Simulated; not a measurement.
Ba (bcc (W type)), relaxed and computed with several functionals (plane waves, PAW).

| functional | a (Å) |
|---|---|
| PBE+D3(BJ) | 4.919 |
| r²SCAN | 5.071 |
| r²SCAN+D4 | 5.050 |
| PBEsol | 4.877 |
| LDA | [?] |

Q: Fill in the missing entries.

A: 
- LDA, a (Å): 4.751

Relaxed far from the usual cell of the phase: Ba, bcc (W type) with LDA. All cells were relaxed under the symmetry of their starts (and spin orders); stability against distortions was not tested throughout. Scalar-relativistic: spin–orbit coupling is off unless named, which matters more the heavier the elements.

Potentials: the earlier of the program's two PAW sets. The files were generated under PBE; for other functionals the program regenerates the frozen cores, and for LDA and PBEsol the local potential too.

The program is a plane-wave DFT code.
